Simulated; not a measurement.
Consider the following.

GaMo3N:
```
CELL_PARAMETERS angstrom
      4.06211     0.00000     0.00000
      0.00000     4.06211     0.00000
      0.00000     0.00000     4.06211
ATOMIC_POSITIONS crystal
  Ga 0.00000 0.00000 0.00000
  Mo 0.00000 0.50000 0.50000
  Mo 0.50000 0.00000 0.50000
  Mo 0.50000 0.50000 0.00000
  N  0.50000 0.50000 0.50000
```

This is the PBEsol-relaxed structure.

**Question.** All from the unnamed program at the PBEsol level (PAW), unless another level is named. Give the electronic character.

**Answer.** metallic (no gap).

**Question.** And the formation energy from the elements (no fitted shifts)?

**Answer.** -0.26 eV/atom.

**Question.** Predict the density of states at the Fermi level.

**Answer.** 0.59 states/eV per atom (mean over ±0.08 eV).

**Question.** Next, the gap with spin–orbit coupling?

**Answer.** none (metallic).

Space group Pm-3m (anti-perovskite). The start of the workflow was typed in or built on a structure type; neither database checked (COD, Materials Project) lists it. Whether it is the stable phase at ambient conditions was not checked. The cell was relaxed with PBEsol under the symmetry of its start; phonons show weakly imaginary modes. The workflow began spin-polarised and lost its moments. The references are the lowest solids computed at this level, not always the standard phases (solids in place of the gases). Scalar-relativistic: spin–orbit coupling is off unless named, which matters more the heavier the elements.

Potentials: the earlier of the program's two PAW sets. The files were generated under PBE; for other functionals the program regenerates the frozen cores, and for LDA and PBEsol the local potential too.
